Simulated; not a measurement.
Input:

Input:
```yaml
crystal:
  lattice:
    - [-6.3892064844, 6.3892064844, 2.5004946921]
    - [6.3892064844, -6.3892064844, 2.5004946921]
    - [6.3892064844, 6.3892064844, -2.5004946921]
  atoms:
    - { symbol: Hf, position: [0.1376044562, 0.1376044562, 0.2752089123] }
    - { symbol: Hf, position: [0.8623955438, 0.8623955438, 0.7247910877] }
    - { symbol: Hf, position: [0.1376044562, 0.8623955438, 0.0] }
    - { symbol: Hf, position: [0.8623955438, 0.1376044562, 0.0] }
    - { symbol: Hf, position: [0.3031898139, 0.5, 0.8031898139] }
    - { symbol: Hf, position: [0.6968101861, 0.5, 0.1968101861] }
    - { symbol: Hf, position: [0.5, 0.6968101861, 0.1968101861] }
    - { symbol: Hf, position: [0.5, 0.3031898139, 0.8031898139] }
    - { symbol: Co, position: [0.1020385454, 0.6020385454, 0.2040770909] }
    - { symbol: Co, position: [0.8979614546, 0.3979614546, 0.7959229091] }
    - { symbol: Co, position: [0.6020385454, 0.3979614546, 0.5] }
    - { symbol: Co, position: [0.3979614546, 0.6020385454, 0.5] }
    - { symbol: Co, position: [0.3979614546, 0.8979614546, 0.7959229091] }
    - { symbol: Co, position: [0.6020385454, 0.1020385454, 0.2040770909] }
    - { symbol: Co, position: [0.8979614546, 0.1020385454, 0.5] }
    - { symbol: Co, position: [0.1020385454, 0.8979614546, 0.5] }
    - { symbol: Si, position: [0.2893537453, 0.2893537453, 0.5787074906] }
    - { symbol: Si, position: [0.7106462547, 0.7106462547, 0.4212925094] }
    - { symbol: Si, position: [0.2893537453, 0.7106462547, 0.0] }
    - { symbol: Si, position: [0.7106462547, 0.2893537453, 0.0] }
    - { symbol: Si, position: [0.0920622046, 0.5, 0.5920622046] }
    - { symbol: Si, position: [0.9079377954, 0.5, 0.4079377954] }
    - { symbol: Si, position: [0.5, 0.9079377954, 0.4079377954] }
    - { symbol: Si, position: [0.5, 0.0920622046, 0.5920622046] }
    - { symbol: Si, position: [0.2509832097, 0.2509832097, 0.0] }
    - { symbol: Si, position: [0.7490167903, 0.7490167903, 0.0] }
    - { symbol: Si, position: [0.3028986975, 0.0, 0.3028986975] }
    - { symbol: Si, position: [0.6971013025, 0.0, 0.6971013025] }
    - { symbol: Si, position: [0.0, 0.6971013025, 0.6971013025] }
    - { symbol: Si, position: [0.0, 0.3028986975, 0.3028986975] }
kpoints:
  mp_grid: { grid: [9, 9, 9] }
hamiltonian:
  xc: r2scan
  pseudopotentials: { kind: paw }
scf:
  occupations: { method: gaussian, width: 0.05 }
relax:
  f_tol: 0.01
  max_steps: 60
  cell: { stress_tol: 0.015 }
output: { eigenvalues: true }
```

Output (shortened):

```
Pseudopotential: Hf, paw, valence charge 26
Pseudopotential: Co, paw, valence charge 17
Pseudopotential: Si, paw, valence charge 4
Functional definition: r2SCAN
Crystal: 30 atoms, lattice volume = 408.300 Å³
Basis set: ecut = 500 eV, 10341 PW (Γ), exchange–correlation on 288×288×288 points (64 copies of the dense FFT grid, shifted against one another)
Bands: 240, of which v1, the nominal top of the filled ones, is band 200 counted from 1 (199 counted from 0)
Symmetry: 16 space group operations
Space group: I4/mmm (ITA 139), of the structure as read, at distance tolerance 7.4e-5 Å
k-points: 75 of 729
SCF 1 converged in 12 iterations: F = -175885.968556 eV  dr2 = 2.32e-8
relax step   1: F+E_penalty+E_count = -175885.96855640 eV  Δ(F+E_penalty+E_count) = +0.000e0 eV  max|allowed force component| = 1.590e-2 eV/Å  Δτ_max = 0.0000 Å  P = -0.040 GPa  Ω = 408.300 Å³  (12 SCF iters, dr2 threshold 1.00e-7 eV, accepted)
Crystal: 30 atoms, lattice volume = 408.122 Å³
SCF 2 converged in 10 iterations: F = -175885.968643 eV  dr2 = 6.80e-9
relax step   2: F+E_penalty+E_count = -175885.96864337 eV  Δ(F+E_penalty+E_count) = -8.697e-5 eV  max|allowed force component| = 1.656e-2 eV/Å  Δτ_max = 0.0025 Å  P = +0.046 GPa  Ω = 408.122 Å³  energy of the carried Pulay correction = +4.234e-5 eV  (10 SCF …
Crystal: 30 atoms, lattice volume = 408.226 Å³
SCF 3 converged in 10 iterations: F = -175885.968776 eV  dr2 = 9.15e-10
relax step   3: F+E_penalty+E_count = -175885.96877646 eV  Δ(F+E_penalty+E_count) = -1.331e-4 eV  max|allowed force component| = 3.222e-3 eV/Å  Δτ_max = 0.0014 Å  P = +0.002 GPa  Ω = 408.226 Å³  energy of the carried Pulay correction = +1.761e-5 eV  (10 SCF …
Crystal: 30 atoms, lattice volume = 408.226 Å³
SCF 4 converged in 6 iterations: F = -175885.968758 eV  dr2 = 4.85e-12
relax step   4: F+E_penalty+E_count = -175885.96875786 eV  Δ(F+E_penalty+E_count) = +1.860e-5 eV  max|allowed force component| = 3.222e-3 eV/Å  Δτ_max = 0.0000 Å  P = +0.001 GPa  Ω = 408.226 Å³  stress off target by 4.24e-3 GPa  SCF on the basis re-selected …
SCF converged after 6 iterations
Stability not checked: this state was not tested for a lower state beside it, because too few of the mixer's solves of this state at the end of the SCF gave a …
Free energy (F): -175885.968758 eV
Harris-Foulkes:  -175885.968758 eV  (|F-HF|=5.82e-11)
Internal energy: -175885.953629 eV  (E = F + TS)
E sigma→0 (E₀):  -175885.961193 eV
Entropy (-TS):   -0.015129 eV (-0.504 meV/atom)
Fermi energy:    18.108011 eV
--- Per-component energies (eV) ---
  E_band       = -1759.890249
  E_kinetic    = 7689.834213
  E_local      = -75122.638536  (includes V_loc(G=0)·N_el)
  E_nonlocal   = -6000.650899
  E_hartree    = 34549.109842
  E_xc         = -4291.304872
  E_vxc        = -4951.176130  (∫ρ·V_xc dr)
  E_paw        = -75086.349837  (= ΣΔE_a)
  E_vpaw       = 7259.944057  (= ΣTr[D̂ρ^β])
  E_aug_tail   = 0.000371  (compensation charges beyond the density's cutoff)
  E_vtau       = 266.577115  (kinetic-family band-sum trace: ∫τ·v_τ [+ j·A + Jᵃ·Aᵃ] dr)
  E_ewald      = -57623.094374
  E_core_change = -0.859537  (= ΣΔE_core)
  E_smearing   = -0.015129  (= −TS)
  E_closure    =  0.000000  (closes the sum)
  Σ components = -175885.968758   (vs F -175885.968758, Δ=0.00e0)
--- Forces (eV/Å), atoms counted from 1 ---
  atom   1  Hf     0.00079515     0.00079515     0.00000000
  atom   2  Hf    -0.00079515    -0.00079515     0.00000000
  atom   3  Hf    -0.00079515     0.00079515     0.00000000
  atom   4  Hf     0.00079515    -0.00079515     0.00000000
  atom   5  Hf     0.00000000    -0.00168534     0.00000000
  atom   6  Hf     0.00000000     0.00168534     0.00000000
  atom   7  Hf     0.00168534     0.00000000     0.00000000
  atom   8  Hf    -0.00168534     0.00000000     0.00000000
  atom   9  Co     0.00322173     0.00322173     0.00000000
  atom  10  Co    -0.00322173    -0.00322173     0.00000000
  atom  11  Co    -0.00322173     0.00322173     0.00000000
  atom  12  Co     0.00322173    -0.00322173     0.00000000
  atom  13  Co    -0.00322173    -0.00322173     0.00000000
  atom  14  Co     0.00322173     0.00322173     0.00000000
  atom  15  Co     0.00322173    -0.00322173     0.00000000
  atom  16  Co    -0.00322173     0.00322173     0.00000000
  atom  17  Si     0.00115424     0.00115424     0.00000000
  atom  18  Si    -0.00115424    -0.00115424     0.00000000
  atom  19  Si    -0.00115424     0.00115424     0.00000000
  atom  20  Si     0.00115424    -0.00115424     0.00000000
  atom  21  Si     0.00000000     0.00209100     0.00000000
  atom  22  Si     0.00000000    -0.00209100     0.00000000
  atom  23  Si    -0.00209100     0.00000000     0.00000000
  atom  24  Si     0.00209100     0.00000000     0.00000000
  atom  25  Si     0.00000000     0.00000000     0.00155871
  atom  26  Si     0.00000000     0.00000000    -0.00155871
  atom  27  Si     0.00000000    -0.00145649     0.00000000
  atom  28  Si     0.00000000     0.00145649     0.00000000
  atom  29  Si     0.00145649     0.00000000     0.00000000
  atom  30  Si    -0.00145649     0.00000000     0.00000000
  max |Σ_I F_I| component: 9.08e-19 eV/Å
--- Stress (GPa, compression-positive) ---
        0.004237       0.000000       0.000000
        0.000000       0.004237       0.000000
        0.000000       0.000000      -0.004129
  P = ⅓ Tr σ = 0.0014 GPa (0.014 kbar)
--- Band table (eV; the first three rows and the last of 75) ---
  k-point 0: bands = ["-80.3848", "-80.3847", "-80.3847", "-80.3847", "-80.3670", "-80.3670", "-80.3670", "-80.3670", "-45.4519", "-45.4427", "-45.4427", "-45.4294", "-45.4126", "-45.4044", "-45.4044", "-45.4005", "-42.4211", "-42.4211", "-42.4211", …
  k-point 1: bands = ["-80.3848", "-80.3847", "-80.3847", "-80.3847", "-80.3670", "-80.3670", "-80.3670", "-80.3670", "-45.4520", "-45.4427", "-45.4427", "-45.4294", "-45.4126", "-45.4044", "-45.4044", "-45.4005", "-42.4211", "-42.4211", "-42.4211", …
  k-point 2: bands = ["-80.3848", "-80.3847", "-80.3847", "-80.3847", "-80.3670", "-80.3670", "-80.3670", "-80.3670", "-45.4520", "-45.4427", "-45.4427", "-45.4294", "-45.4126", "-45.4045", "-45.4045", "-45.4005", "-42.4212", "-42.4211", "-42.4210", …
  k-point 74: bands = ["-80.3847", "-80.3847", "-80.3847", "-80.3847", "-80.3670", "-80.3670", "-80.3670", "-80.3670", "-45.4520", "-45.4427", "-45.4427", "-45.4293", "-45.4126", "-45.4045", "-45.4045", "-45.4005", "-42.4212", "-42.4210", "-42.4210", …
--- Relaxed structure (3 steps of the walk, 3 accepted, 1 SCFs on fresh bases) ---
  F+E_penalty+E_count = -175885.96875786 eV   max|allowed force component| = 3.222e-3 eV/Å   (the final SCF, on the basis selected at the relaxed cell)
  cell:  # Å, volume = 408.2264 Å³
    - [-6.388302148238968, 6.388302148238968, 2.5007493986820535]
    - [6.388302148238968, -6.388302148238968, 2.5007493986820535]
    - [6.388302148238968, 6.388302148238968, -2.5007493986820535]
  atoms:
    - { symbol: Hf, position: [0.13754781681712946, 0.13754781681712946, 0.2750956336342589] }
    - { symbol: Hf, position: [0.8624521831828704, 0.8624521831828704, 0.7249043663657413] }
    - { symbol: Hf, position: [0.13754781681712935, 0.8624521831828705, 0.0] }
    - { symbol: Hf, position: [0.8624521831828705, 0.13754781681712935, 0.0] }
    - { symbol: Hf, position: [0.3032529686285506, 0.5, 0.8032529686285506] }
    - { symbol: Hf, position: [0.6967470313714493, 0.4999999999999999, 0.1967470313714494] }
    - { symbol: Hf, position: [0.4999999999999999, 0.6967470313714493, 0.1967470313714494] }
    - { symbol: Hf, position: [0.5, 0.3032529686285506, 0.8032529686285506] }
    - { symbol: Co, position: [0.10207836641449458, 0.6020783664144946, 0.2041567328289893] }
    - { symbol: Co, position: [0.8979216335855054, 0.39792163358550536, 0.7958432671710107] }
    - { symbol: Co, position: [0.6020783664144946, 0.39792163358550536, 0.5] }
    - { symbol: Co, position: [0.39792163358550536, 0.6020783664144946, 0.5] }
    - { symbol: Co, position: [0.39792163358550536, 0.8979216335855054, 0.7958432671710107] }
    - { symbol: Co, position: [0.6020783664144946, 0.10207836641449458, 0.2041567328289893] }
    - { symbol: Co, position: [0.8979216335855054, 0.10207836641449461, 0.5] }
    - { symbol: Co, position: [0.10207836641449461, 0.8979216335855054, 0.5] }
    - { symbol: Si, position: [0.2893821950533653, 0.2893821950533653, 0.5787643901067306] }
    - { symbol: Si, position: [0.7106178049466347, 0.7106178049466347, 0.42123560989326947] }
    - { symbol: Si, position: [0.28938219505336527, 0.7106178049466346, 0.0] }
    - { symbol: Si, position: [0.7106178049466346, 0.28938219505336527, 0.0] }
    - { symbol: Si, position: [0.09208411816519495, 0.5, 0.5920841181651949] }
    - { symbol: Si, position: [0.907915881834805, 0.5, 0.40791588183480515] }
    - { symbol: Si, position: [0.5, 0.907915881834805, 0.40791588183480515] }
    - { symbol: Si, position: [0.5, 0.09208411816519495, 0.5920841181651949] }
    - { symbol: Si, position: [0.2510407384271698, 0.2510407384271698, 0.0] }
    - { symbol: Si, position: [0.7489592615728301, 0.7489592615728301, 0.0] }
    - { symbol: Si, position: [0.3027837468296325, 0.0, 0.3027837468296325] }
    - { symbol: Si, position: [0.6972162531703676, 0.0, 0.6972162531703676] }
    - { symbol: Si, position: [0.0, 0.6972162531703676, 0.6972162531703676] }
    - { symbol: Si, position: [0.0, 0.3027837468296325, 0.3027837468296325] }
```

Cost: roughly 50 core-minutes on shared cores.

The first step of the workflow began from a Materials Project structure, measured or hypothetical; the Crystallography Open Database copy checked does not list it. Whether it is the stable phase at ambient conditions was not checked. The cell was relaxed with r²SCAN under the symmetry of its start; whether a distortion lowers the energy is not shown. No spin polarisation was allowed. Scalar-relativistic: spin–orbit coupling is off unless named, which matters more the heavier the elements.

Potentials: the later of the program's two PAW sets.

The program is a plane-wave DFT code.
